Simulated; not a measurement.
A starting guess for IrC:

```yaml
crystal:
  lattice:
    - [0.00000, 2.37757, 2.37757]
    - [2.37757, 0.00000, 2.37757]
    - [2.37757, 2.37757, 0.00000]
  atoms:
    - { symbol: Ir, position: [0.00000, 0.00000, 0.00000] }
    - { symbol: C, position: [0.25000, 0.25000, 0.25000] }
```

Q: What pressure does the unnamed program at the PBE level (PAW) find here?

A: -19.5 GPa.

Q: Cell and atoms are relaxed under the start's symmetry. What changes?

A: The volume shrinks by 8.3 % and the energy changes by -73 meV/atom; space group F-43m. Structure at the end of this first relaxation, on a coarse k-mesh:
```yaml
crystal:
  lattice:
    - [0.00000, 2.31023, 2.31023]
    - [2.31023, 0.00000, 2.31023]
    - [2.31023, 2.31023, 0.00000]
  atoms:
    - { symbol: Ir, position: [0.00000, 0.00000, 0.00000] }
    - { symbol: C, position: [0.25000, 0.25000, 0.25000] }
```

The start of the workflow was typed in or built on a structure type; neither database checked (COD, Materials Project) lists it. Its standing as an ambient phase is unchecked. Symmetry was held in the PBE relaxation; its stability against distortions is not shown here. No spin polarisation was allowed. Its formation energy is positive at this level, so the cell may be metastable or incomplete. Scalar-relativistic: spin–orbit coupling is off unless named, which matters more the heavier the elements.

Potentials: the earlier of the program's two PAW sets.
